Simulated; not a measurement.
RbCl:
```
CELL_PARAMETERS angstrom
      0.00000     3.30724     3.30724
      3.30724     0.00000     3.30724
      3.30724     3.30724     0.00000
ATOMIC_POSITIONS crystal
  Rb 0.00000 0.00000 0.00000
  Cl 0.50000 0.50000 0.50000
```

Cartesian axes are those of the cell as given.

**Question.** Give the high-frequency dielectric tensor and the Born effective charge tensors of the independent atoms from DFPT, r²SCAN in a plane-wave PAW code.

**Answer.** 
ε∞:
```
2.24  0.00  0.00
0.00  2.24  0.00
0.00  0.00  2.24
```
Z* of atom 1 (Rb), rows: field, columns: displacement, in e:
```
1.15  0.00  0.00
0.00  1.15  0.00
0.00  0.00  1.15
```
Z* of atom 2 (Cl), rows: field, columns: displacement, in e:
```
-1.15   0.00   0.00
 0.00  -1.15   0.00
 0.00   0.00  -1.15
```

Static charges for comparison (Bader): Rb1 +0.86, Cl2 -0.86 e. Born charges measure polarisation by displacement and can exceed these by far.

Space group Fm-3m (rock salt). The r²SCAN relaxation kept the symmetry of its start. Scalar-relativistic: spin–orbit coupling is off unless named, which matters more the heavier the elements.

Potentials: the later of the program's two PAW sets.
